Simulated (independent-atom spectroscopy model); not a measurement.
Model calculation of the refractive index n = 1 − δ + i β from Henke atomic scattering factors, independent atoms; the tables cover 30 eV to 30 keV.

The intended calculation: ErB₄Ru, density 8.56 g/cm³, photon energy 5414.7 eV.

Task: The run returned δ = 4.962e-02 and β = 5.456e-03. What was wrong with the input?

Result: The density was typed in kg/m³, 1000 times too large, and δ and β scale with it. The sound input gives δ = 4.962e-05 and β = 5.456e-06. The typed input was:

```yaml
formula: ErB4Ru
density: 8560   # g/cm3
photon_energy: 5414.7   # eV
```
